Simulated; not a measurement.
Monolayer Sn (flat triangular-type, P6/mmm in the vacuum cell, 1 atoms) under equal strain ε along x and y, atoms relaxed, plane-wave PAW PBE. Strained cells keep size and symmetry, so buckling is not allowed; words on stability below refer to the unstrained layer.

```tsv
ε (%)	tension xx (N/m)
-4	-2.83
-2	-1.24
0	0.01
2	?
4	1.70
```

Problem. Fit the shown tensions and predict the withheld one.

Solution. A parabola gives σ = 0.02 + 56.5ε + (-365)ε² N/m, whose slope estimates C11 + C12. At ε = 0.02 that is 1.00 N/m. The run itself gave 0.96 N/m.

The layer was typed in or built on a layer type; whether it exists free-standing was not checked. It is flat by the symmetry kept. Symmetry was held in the PBE relaxation; whether a distortion lowers the energy is not shown. Spin–orbit coupling is left out wherever it is not named.

Potentials: the later of the program's two PAW sets.
